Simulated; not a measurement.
With PBE in a plane-wave PAW code, TaS2 in the hexagonal phase (P6_3/mmc; Ta on 2c, S on 4f) relaxes to a = 3.341 Å, c = 13.987 Å. Ta has 6 nearest neighbours from 2.48 Å (trigonal prismatic); S has 3 nearest neighbours from 2.48 Å (trigonal pyramidal). Its formation energy from the elements is -1.06 eV/atom, with no fitted shifts.

Electronic character: metallic (no gap).

A made-up cell: these elements were put on the sites of a structure type; the Crystallography Open Database files this formula in space group No. 194, but the cells were not matched. It is not the phase usual at ambient conditions (space group No. 164). The cell was relaxed with PBE under the symmetry of its start; its stability against distortions is not shown here. The run is not spin-polarised. The volume moved by 24 % from the start of the relaxation. A crystal of weakly bound layers computed without a dispersion correction: the cell and the soft elastic constants depend strongly on that. The references are the lowest solids computed at this level, not always the standard phases. Scalar-relativistic: spin–orbit coupling is off unless named, which matters more the heavier the elements.

Potentials: the later of the program's two PAW sets.
